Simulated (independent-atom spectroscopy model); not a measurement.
**X-ray reflectivity of SnO₂ / TiO₂ / Si**

Model calculation of the specular X-ray reflectivity by Parratt recursion with Névot-Croce roughness and Henke factors; no beam divergence or background; θ is the grazing angle of incidence, not 2θ. Photon energy 6930.3 eV; layers from the top.

| layer | density (g/cm³) | thickness (nm) | roughness of its top (nm) |
| --- | --- | --- | --- |
| SnO₂ | 6.94 | 18.9 | 0.88 |
| TiO₂ | 4.11 | 3.96 | 0.69 |
| Si | 2.33 | substrate | 0.95 |

(θ (°), log₁₀ R): (0.100, -0.02), (0.150, -0.04), (0.200, -0.05), (0.250, -0.07), (0.300, -0.10), (0.350, -0.15), (0.400, -0.28), (0.450, -0.73), (0.500, -1.33), (0.550, -1.33), (0.600, -1.62), (0.650, -2.03), (0.700, -2.25), (0.750, -2.30), (0.800, -2.34), (0.850, -2.52), (0.900, -2.94), (0.950, -3.29), (1.000, -3.01), (1.050, -2.93), (1.100, -3.18), (1.150, -3.92), (1.200, -4.02), (1.250, -3.53), (1.300, -3.52), (1.350, -3.88), (1.400, -4.86), (1.450, -4.60), (1.500, -4.17), (1.550, -4.20), (1.600, -4.57), (1.650, -5.42), (1.700, -5.39), (1.750, -4.96), (1.800, -4.93), (1.850, -5.17), (1.900, -5.73), (1.950, -6.53), (2.000, -5.91), (2.050, -5.64)

The reflectivity stays below one half from 0.45° on. Away from its ends the grid shows 5 minima deeper than 0.02 in log₁₀ R, and log₁₀ R is -5.6 at 2.05°.
